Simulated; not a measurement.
Data:

BeTe:
```xyz
2
Lattice="0.0000 2.6508 2.6508 2.6508 0.0000 2.6508 2.6508 2.6508 0.0000" Properties=species:S:1:pos:R:3 pbc="T T T"
Be     0.0000     0.0000     0.0000
Te     2.6508     2.6508     2.6508
```

This is the PBEsol-relaxed structure.

Q: All from PBEsol (plane waves, PAW), unless another level is named. Estimate the electronic character.

A: metallic (no gap).

Q: Give the formation energy from the elements (no fitted shifts).

A: 0.096 eV/atom.

Q: Predict the density of states at the Fermi level.

A: 0.30 states/eV per atom (mean over ±0.08 eV).

Q: What about the gap with spin–orbit coupling?

A: none (metallic).

Space group Fm-3m (rock salt). The start of the workflow was typed in or built on a structure type; neither database checked (COD, Materials Project) lists it. COD files the formula under space group No. 216, so this cell is another polymorph or a model. Its standing as an ambient phase is unchecked. Symmetry was held in the PBEsol relaxation. At this level the phase is dynamically unstable (imaginary phonons). The references are the lowest solids computed at this level, not always the standard phases. Spin–orbit coupling is left out wherever it is not named.

Potentials: the earlier of the program's two PAW sets. The files were generated under PBE; for other functionals the program regenerates the frozen cores, and for LDA and PBEsol the local potential too.
